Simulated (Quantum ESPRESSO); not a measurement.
```
MoS2
1.0
    3.15430     0.00000     0.00000
   -1.57715     2.73170     0.00000
    0.00000     0.00000    16.10000
S Mo
2 1
Direct
  0.66667   0.33333   0.90263
  0.66667   0.33333   0.09737
  0.00000   0.00000   0.00000
```

The layer was cut from Materials Project entry mp-1018809 and relaxed with PBE+D3(BJ) in a cell 16.1 Å high, with the Coulomb interaction truncated along z.

**Question.** What does norm-conserving PBE (Quantum ESPRESSO, 80 Ry, no spin-orbit coupling) give for the electronic structure near the Fermi level?

**Answer.** The PBE gap is direct, 1.78 eV at K. The valence-band maximum lies 5.91 eV below the vacuum level. Spin-orbit splittings are left out.
